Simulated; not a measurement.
IrRu:
```yaml
crystal:
  lattice:
    - [1.33433, 0.77038, 4.36727]
    - [-1.33433, 0.77038, 4.36727]
    - [0.00000, -1.54075, 4.36727]
  atoms:
    - { symbol: Ru, position: [0.50000, 0.50000, 0.50000] }
    - { symbol: Ir, position: [0.00000, 0.00000, 0.00000] }
```

Relaxed with LDA. Special points in fractions of this cell's reciprocal vectors: Γ (0.000, 0.000, 0.000); T (0.500, 0.500, 0.500); H2 (0.813, 0.187, 0.500); H0 (0.500, -0.187, 0.187); L (0.500, 0.000, 0.000); S0 (0.344, -0.344, 0.000); S2 (0.656, 0.000, 0.344); F (0.500, 0.000, 0.500).

### Question
List the band energies nearest the Fermi level at these points for LDA (plane waves, PAW).

### Answer
In eV from the Fermi level; about four levels below and three above (degenerate sets whole), none deeper than 8.9 eV; … stands for higher levels left out; points with the same levels are listed once.

```csv
k,below,above
Γ,-3.09 -3.09 -0.64 -0.64,0.08 …
T,-0.79 -0.79 -0.21 -0.21,…
H2,-3.74 -2.75 -1.27 -1.19,0.95 1.13 6.45
L,-3.29 -2.71 -1.79 -1.12,1.39 1.78 4.50
S0,-3.90 -2.77 -1.44 -0.89,0.68 1.12 6.27
F,-7.33 -6.74 -3.52 -3.45,0.04 1.26 1.41
```

Space group R-3m. The workflow started from a Materials Project entry (that database holds measured and hypothetical structures alike); the Crystallography Open Database copy checked does not list it. With Ru and Ir taken as one species the cell has the higher symmetry Fm-3m, so it may be an ordered model of a mixed-site phase. Its standing as an ambient phase is unchecked. The LDA relaxation kept the symmetry of its start; its stability against distortions is not shown here. No spin polarisation was allowed. Spin–orbit coupling is left out wherever it is not named.

Potentials: the later of the program's two PAW sets.
